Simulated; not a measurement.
Values for one crystal, relaxed and computed with DFT-PBEsol with PAW potentials; other levels are named.

```yaml
volume_per_atom: 31.74 Å³
electronic_character: metallic (no gap)
Bulk modulus (Birch–Murnaghan fit): 46.3 GPa
Density of states at the Fermi level: 0.06 states/eV per atom (mean over ±0.08 eV)
zone_centre_stability: no imaginary mode at Γ
highest_zone_centre_frequency: 209 cm^-1
Formation energy from the elements (no fitted shifts): 0.057 eV/atom
```

**Question.** Which compound is it?
A) Sn3Ge, P-4m2 (Ge on 1a, Sn on 2g, Sn on 1c)
B) SnSe, zinc blende
C) ZrGe2, P6/mmm (Zr on 1a, Ge on 2d)
D) SnGe3, P-4m2 (Ge on 2g, Ge on 1a, Sn on 1c)

**Answer.** A, Sn3Ge, P-4m2 (Ge on 1a, Sn on 2g, Sn on 1c)

The start of the workflow was typed in or built on a structure type; neither database checked (COD, Materials Project) lists it. Its standing as an ambient phase is unchecked. The cell was relaxed with PBEsol under the symmetry of its start. As this level gives no gap, phonon frequencies hold no LO–TO term and depend on the k-mesh and smearing (Fermi–Dirac, 0.1 eV here). The references are the lowest solids computed at this level, not always the standard phases. Scalar-relativistic: spin–orbit coupling is off unless named, which matters more the heavier the elements.

Potentials: the earlier of the program's two PAW sets. The files were generated under PBE; for other functionals the program regenerates the frozen cores, and for LDA and PBEsol the local potential too.
